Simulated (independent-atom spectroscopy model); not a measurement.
## Angle-resolved photoemission from 4.3 nm Nb on GaAs

Calculated: angle-resolved photoelectron peak ratio of a uniform film on a substrate, with effective attenuation lengths from TPP-2M inelastic mean free paths (nominal band gaps) corrected for elastic scattering by the single-scattering albedo, Dirac-Hartree-Slater cross sections, magic-angle geometry in the dipole approximation. Angles are from the surface normal. Film Nb (8.24 g/cm³) on GaAs (5.32 g/cm³), photon energy 1253.6 eV, peaks Nb 3d5/2 (film) and As 3p3/2 (substrate).

Attenuation lengths: 1.52 nm for the film peak in the film, 1.59 nm for the substrate peak in the film and 1.98 nm in the substrate.

The ratio is R = R∞·[1 − exp(−d/(L_f cos θ))]/exp(−d/(L_s cos θ)), with L_f and L_s the first two lengths and R∞ = 3.782 the ratio of the bulk signals, which holds the third.

```
emission angle (°)  film/substrate ratio
                 0                  53.2
                10                  55.6
                20                  63.9
                30                  82.6
                40                   126
                45                   170
                50                   251
```
